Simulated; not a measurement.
Si:
```
Si
1.0
    5.58650     0.00000     0.00000
    0.00000     5.58650     0.00000
    0.00000     0.00000    30.00000
Si
6
Direct
  0.00000   0.00000   0.50000
  0.50000   0.50000   0.50000
  0.14121   0.64121   0.53220
  0.85879   0.35879   0.53220
  0.64121   0.85879   0.46780
  0.35879   0.14121   0.46780
```
The layer is periodic in x and y and isolated along z.

Relaxed with PBE.

Q: Decompose the optical modes at Γ and say which are infrared and Raman allowed.

A: Point group -42m: 2A1 + A2 + 2B1 + 2B2 + 4E. Infrared: B2, E. Raman: A1, B1, B2, E.

Q: Assign frequencies (DFPT, the unnamed program at the PBE level (PAW)).

A: E 91i, E 128, B1 143, A1 162, B2 282, E 379, A2 379, B1 411, E 461, A1 481, B2 512 cm⁻¹.

Space group P-42_1m (buckled pentagonal (penta-graphene)-type). The layer was typed in or built on a layer type; whether it exists free-standing was not checked. Symmetry was held in the PBE relaxation. At this level this buckled layer is dynamically unstable (imaginary phonons). As this level gives no gap, phonon frequencies hold no LO–TO term and depend on the k-mesh and smearing (Fermi–Dirac, 0.1 eV here).

Potentials: the later of the program's two PAW sets.
